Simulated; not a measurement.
**Question.** KMnF₃ (cubic perovskite, Pm-3m) is relaxed with PBE (plane waves, PAW). What lattice parameters of the conventional cell result?

**Answer.** a = 4.238 Å.

These are the values of the symmetrised cell.

**Question.** Is it a metal or does it have a gap at this level?

**Answer.** A gap of 2.49 eV, indirect.

The first step of the workflow began from a Materials Project structure, measured or hypothetical; the Crystallography Open Database files this formula in space group No. 221, but the cells were not matched. Whether it is the stable phase at ambient conditions was not checked. The PBE relaxation kept the symmetry of its start, as lowered by the spin order; its stability against distortions is not shown here. The final state is antiferromagnetic, chosen from 4 collinear starts compared on coarse meshes (ties went to the first, and starts can fall back to one state), not a proven ground state. No Hubbard U is applied.

Potentials: the later of the program's two PAW sets.
